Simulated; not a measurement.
## Two states of MnCu₂SnS₄

```
CELL_PARAMETERS angstrom
5.36841 0.00000 0.00000
0.00000 5.36841 0.00000
0.00000 0.00000 5.36841
ATOMIC_POSITIONS crystal
Cu 0.00000 0.50000 0.50030
Cu 0.50000 0.00000 0.49970
S 0.25520 0.25510 0.25540
S 0.25510 0.74480 0.74460
S 0.74480 0.74490 0.25540
S 0.74490 0.25520 0.74460
Sn 0.00000 0.00000 0.00000
Mn 0.50000 0.50000 0.00000
```

Method: r2SCAN, with U_eff = 4.75 eV on Mn d (all-electron-ortho-atomic projectors); PAW, plane waves to 500 eV, 4×4×4 Γ-centred mesh, fermi-dirac occupations (width 0.1 eV), atoms fixed.

State A: no moments (no spin polarisation). State B: Mn8 down (collinear spin).

**Question.** Which state is lower, and how do they differ?

**Answer.** State B is lower by 584.8 meV an atom at zero smearing; in free energy at this smearing B lies -579.3 meV an atom from A.

```csv
state,free energy (meV/atom),largest moment in a small sphere (μB),net moment (μB/cell),gap on mesh (eV),pressure (GPa),largest force (eV/Å)
A,579.3,0.00,0.00,metal,2.4,1.08
B,0.0,4.22,4.99,0.46,6.9,1.43
```

Origin: a known structure type with other elements, at an estimated volume, so it need not be a known compound. Caveats: no spin-orbit coupling, which can shift this gap by tenths of an eV; the state breaks the symmetry of the cell; odd electron count without spin polarisation, so a magnetic state may lie lower.

Run times: of two timed runs behind this (inputs of 8 atoms), the shorter needed 3 min of wall time and the longer 5 min, on one thread (processor not recorded). The program was a development build.
